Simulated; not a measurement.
A starting guess for Bi$_{2}$Se$_{3}$:

```yaml
crystal:
  lattice:
    - [4.73940, 0.00000, 0.00000]
    - [-2.36970, 4.10444, 0.00000]
    - [0.00000, 0.00000, 7.38471]
  atoms:
    - { symbol: Bi, position: [0.33333, 0.66667, 0.24670] }
    - { symbol: Bi, position: [0.66667, 0.33333, 0.75330] }
    - { symbol: Se, position: [0.00000, 0.00000, 0.00000] }
    - { symbol: Se, position: [0.33333, 0.66667, 0.64700] }
    - { symbol: Se, position: [0.66667, 0.33333, 0.35300] }
```

Question: What pressure and largest force component does PBE in a plane-wave PAW code find here?

Answer: 2.5 GPa and 0.66 eV/Å.

Question: Cell and atoms are relaxed under the start's symmetry. What changes?

Answer: The volume grows by 12.8 % and the energy changes by -185 meV/atom; space group P-3m1. Structure at the end of this first relaxation, on a coarse k-mesh:
```yaml
crystal:
  lattice:
    - [4.18495, 0.00000, 0.00000]
    - [-2.09247, 3.62427, 0.00000]
    - [0.00000, 0.00000, 10.68371]
  atoms:
    - { symbol: Bi, position: [0.33333, 0.66667, 0.18260] }
    - { symbol: Bi, position: [0.66667, 0.33333, 0.81740] }
    - { symbol: Se, position: [0.00000, 0.00000, 0.00000] }
    - { symbol: Se, position: [0.33333, 0.66667, 0.67079] }
    - { symbol: Se, position: [0.66667, 0.33333, 0.32921] }
```

The cell is a constructed one: a structure type filled with these elements; neither database checked (COD, Materials Project) lists it. It is not the phase usual at ambient conditions (space group No. 166). Symmetry was held in the PBE relaxation; whether a distortion lowers the energy is not shown. Spin–orbit coupling is left out wherever it is not named.

Potentials: the later of the program's two PAW sets.
